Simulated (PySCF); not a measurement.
A molecule has these computed properties:

```
Property                                                                                        Value
-----------------------------------------------------------------------------------------  ----------
highest occupied level (PBE/def2-TZVP, PySCF; gas phase, geometry r2SCAN-D4/def2-SVP)        -7.32 eV
orbital gap (PBE/def2-TZVP, PySCF; gas phase, geometry r2SCAN-D4/def2-SVP)                    4.36 eV
dipole moment (HF/def2-TZVP, PySCF; gas phase, geometry r2SCAN-D4/def2-SVP)                    2.89 D
highest occupied level (HF/def2-TZVP, PySCF; gas phase, geometry r2SCAN-D4/def2-SVP)        -10.84 eV
dipole moment (PBE/def2-TZVP, PySCF; gas phase, geometry r2SCAN-D4/def2-SVP)                   2.52 D
mean static polarisability (HF/def2-TZVP, PySCF; gas phase, geometry r2SCAN-D4/def2-SVP)   80.5 bohr³
mean static polarisability (PBE/def2-TZVP, PySCF; gas phase, geometry r2SCAN-D4/def2-SVP)  85.9 bohr³
orbital gap (HF/def2-TZVP, PySCF; gas phase, geometry r2SCAN-D4/def2-SVP)                    11.66 eV
```

Task: Identify it.
A. BrCl2Sb (SMILES [Cl][Sb]([Cl])[Br])
B. H6ClSbSi2 (SMILES [SiH3][Sb]([SiH3])[Cl])
C. C2Cl3 (SMILES Cl[C]=C(Cl)Cl, multiplicity 2)
D. H3O2SbTe (SMILES [OH][Sb]([OH])[TeH])

Result: A, BrCl2Sb (SMILES [Cl][Sb]([Cl])[Br]). The others differ: H6ClSbSi2 (SMILES [SiH3][Sb]([SiH3])[Cl]) has orbital gap 3.30 eV (PBE/def2-TZVP, PySCF; gas phase, geometry B3LYP-D3(BJ)/def2-SVP) and highest occupied level -6.22 eV (PBE/def2-TZVP, PySCF; gas phase, geometry B3LYP-D3(BJ)/def2-SVP); C2Cl3 (SMILES Cl[C]=C(Cl)Cl, multiplicity 2) has dipole moment 0.83 D (PBE/def2-TZVP, PySCF; gas phase, geometry B3LYP-D3(BJ)/def2-SVP) and mean static polarisability 63.5 bohr³ (PBE/def2-TZVP, PySCF; gas phase, geometry B3LYP-D3(BJ)/def2-SVP); H3O2SbTe (SMILES [OH][Sb]([OH])[TeH]) has orbital gap 3.19 eV (PBE/def2-TZVP, PySCF; gas phase, geometry PBE-D3(BJ)/def2-SVP) and highest occupied level -5.73 eV (PBE/def2-TZVP, PySCF; gas phase, geometry PBE-D3(BJ)/def2-SVP).
